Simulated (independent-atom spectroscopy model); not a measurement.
**Neutron scattering length density of ScIr₂**

Material: ScIr₂, density 14.377 g/cm³ (from a cell in the Crystallography Open Database). Computed from tabulated neutron scattering lengths and cross sections; absorption goes as the wavelength, and magnetic scattering is left out. The compound holds a resonant absorber, so the scattering length and the 1/v rule are uncertain.

Input settings:

```yaml
task: "neutron"
elements: ["Sc", "Ir"]
counts: [1, 2]
density: 14.377   # g/cm^3
wavelength: 10.0   # A
hydrogen: "none present"
```

Wavelength 10 Å.

- Scattering length density: 6.71 × 10⁻⁶ Å⁻²
- Absorption coefficient: 98.4 cm⁻¹
- Incoherent coefficient: 0.0907 cm⁻¹
- N × coherent cross section (no crystal structure): 0.952 cm⁻¹
- 1/e length, absorption and incoherent: 0.102 mm
- X-ray scattering length density at Cu Kα (rₑNΣf₁, Henke): 94.6 × 10⁻⁶ Å⁻²
